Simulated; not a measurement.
An input:

Input:
```yaml
crystal:
  lattice:
    - [3.7012946674, 0.0, 0.0]
    - [-1.8506473337, 3.2054152089, 0.0]
    - [0.0, 0.0, 6.9636907965]
  atoms:
    - { symbol: Nb, position: [0.0, 0.0, 0.0] }
    - { symbol: Te, position: [0.6666666667, 0.3333333333, 0.7398640644] }
    - { symbol: Te, position: [0.3333333333, 0.6666666667, 0.2601359356] }
kpoints:
  mp_grid: { grid: [13, 13, 6] }
  band_path:
    path:
      - [[0.0, 0.0, 0.0], [0.5, 0.0, 0.0], [0.3333333333, 0.3333333333, 0.0], [0.0, 0.0, 0.0], [0.0, 0.0, 0.5], [0.5, 0.0, 0.5], [0.3333333333, 0.3333333333, 0.5], [0.0, 0.0, 0.5]]  # Γ-M-K-Γ-A-L-H-A
      - [[0.5, 0.0, 0.5], [0.5, 0.0, 0.0]]  # L-M
      - [[0.3333333333, 0.3333333333, 0.5], [0.3333333333, 0.3333333333, 0.0]]  # H-K
    npoints: 12
hamiltonian:
  xc: r2scan
  dispersion: d4
  pseudopotentials: { kind: paw }
magnetization: { spin_polarized: true }
scf:
  n_extra_bands: 8
  convergence: { dr2_threshold: 0.0000000001 }
  occupations: { method: gaussian, width: 0.05 }
checkpoint: { write: metal.run }
output:
  forces: true
  stress: true
  eigenvalues: true
  cutoff_correction: 700 eV
  dos:
    e_range: [-15.0, 12.0]
    de: 0.05
    nscf_kmesh: { grid: [19, 19, 9] }
    projected: { site_lists: { cell: [Nb, Te] } }
```

**Question.** How many symmetry operations and irreducible k-points will the run report?

**Answer.** 12 operations, 112 of 1014 k-points.

**Question.** With a cutoff of 500 eV, how many plane waves at Γ?

**Answer.** 2077.

It took very roughly 6 core-minutes on shared server cores.

Space group P-3m1 (CdI2 type). The first step of the workflow began from a Materials Project structure, measured or hypothetical; the Crystallography Open Database copy checked does not list it. COD files the formula under space group No. 12, so this cell is another polymorph or a model. Whether it is the stable phase at ambient conditions was not checked. Symmetry was held in the r²SCAN+D4 relaxation; whether a distortion lowers the energy is not shown. The run started spin-polarised, from site moments not shown in the input. Spin order of the final state: ferromagnetic, the only order run, not a proven ground state. The cell computed holds one magnetic atom, so no antiferromagnetic order was within reach. Other orbital occupations within this spin state were not tried. No Hubbard U is applied. Spin–orbit coupling is left out wherever it is not named.

Potentials: the later of the program's two PAW sets.

The program is a plane-wave DFT code.
